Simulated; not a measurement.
An input for a plane-wave PAW code:

```yaml
crystal:
  lattice:
    - [5.5517555892, 0.0, 0.0]
    - [-2.7758777947, 4.8079613759, 0.0]
    - [0.0, 0.0, 4.2965760648]
  atoms:
    - { symbol: Th, position: [0.0, 0.0, 0.0] }
    - { symbol: Ir, position: [0.3333333333, 0.6666666667, 0.0] }
    - { symbol: Ir, position: [0.6666666667, 0.3333333333, 0.0] }
    - { symbol: Ir, position: [0.5, 0.0, 0.5] }
    - { symbol: Ir, position: [0.5, 0.5, 0.5] }
    - { symbol: Ir, position: [0.0, 0.5, 0.5] }
basis:
  ecutwfc: 420
  ecutrho_ratio: 4
kpoints:
  mp_grid: { grid: [4, 4, 4] }
hamiltonian:
  xc: pbesol
scf:
  occupations: { method: gaussian, width: 0.05 }
output:
  forces: true
  stress: true
  eigenvalues: true
```

Launched as:
```sh
dft run input.yaml --threads 4 --pin off --max-ram 8192MiB --backend cpu --events-out ev --progress --plain --runs-dir out
```

The start was a prototype's sites filled with these elements; the Crystallography Open Database holds the compound in this structure.

The output:

```
Pseudopotentials: kind: paw
Pseudopotential: Th, paw, valence charge 12, recommended cutoff 420 eV (normal), Th.paw
Pseudopotential: Ir, paw, valence charge 17, recommended cutoff 420 eV (normal), Ir.paw
Crystal: 6 atoms, lattice volume = 114.687 Å³
Basis set: ecut = 420 eV, 2271 PW (Γ), exchange–correlation on 80×80×60 points (8 copies of the dense FFT grid, shifted against one another)
Bands: 59, of which v1, the nominal top of the filled ones, is band 49 counted from 1 (48 counted from 0)
Symmetry: 24 space group operations
Space group: P6/mmm (ITA 191), of the structure as read, at distance tolerance 4.9e-5 Å
k-points: 12 of 64
Initial density: superposition of atomic densities (neutral atoms: chi_scale 0, normalization atom), corrected by the library's trained network
Initial wavefunctions: pseudopotential atomic-orbital guess
Functional: x = pbesol(κ = 0.804, μ = 0.12346), c = pbesol(β = 0.046)
```

```
SCF iter   1: F=—  HF=-72052.686601 eV  |F-HF|=—  |Δ(HF+E_count)|=         —  Δρ=1.01e-2  dr2=1.69e-1
SCF iter   2: F=—  HF=-72052.670457 eV  |F-HF|=—  |Δ(HF+E_count)|=   1.61e-2  Δρ=4.72e-3  dr2=3.62e-2
SCF iter   3: F=—  HF=-72052.666778 eV  |F-HF|=—  |Δ(HF+E_count)|=   3.68e-3  Δρ=6.80e-4  dr2=4.40e-4
SCF iter   4: F=—  HF=-72052.666746 eV  |F-HF|=—  |Δ(HF+E_count)|=   3.17e-5  Δρ=1.18e-4  dr2=2.47e-5
SCF iter   5: F=—  HF=-72052.666711 eV  |F-HF|=—  |Δ(HF+E_count)|=   3.49e-5  Δρ=3.84e-5  dr2=1.41e-6
SCF iter   6: F=-72052.666711 eV  HF=-72052.666711 eV  |F-HF|=1.43e-8  |Δ(HF+E_count)|=   2.65e-7  Δρ=7.83e-6  dr2=8.66e-8
```

```
SCF 1 converged in 6 iterations: F = -72052.666711 eV  dr2 = 8.66e-8
SCF converged after 6 iterations
Free energy (F): -72052.666711 eV
E sigma→0 (E₀):  -72052.662834 eV
Entropy (-TS):   -0.007754 eV (-1.292 meV/atom)
Fermi energy:    19.257269 eV
--- Forces (eV/Å), atoms counted from 1 ---
  atom   1  Th     0.00000000     0.00000000     0.00000000
  atom   2  Ir     0.00000000     0.00000000     0.00000000
  atom   3  Ir     0.00000000     0.00000000     0.00000000
  atom   4  Ir     0.00000000     0.00000000     0.00000000
  atom   5  Ir     0.00000000     0.00000000     0.00000000
  atom   6  Ir     0.00000000     0.00000000     0.00000000
--- Stress (GPa, compression-positive) ---
      -23.939282       0.000000       0.000000
        0.000000     -23.939282       0.000000
        0.000000       0.000000     -12.208690
  P = ⅓ Tr σ = -20.0291 GPa (-200.291 kbar)
```

In short (PBEsol): pressure -20.0 GPa, gap on the mesh zero (metallic).

Cost: 1.9 s on 4 threads of Arm Neoverse V2, with other jobs on the host, peak memory 0.48 GiB.

These numbers lack spin–orbit coupling. The k-mesh is coarse, so small energy differences aren't converged.
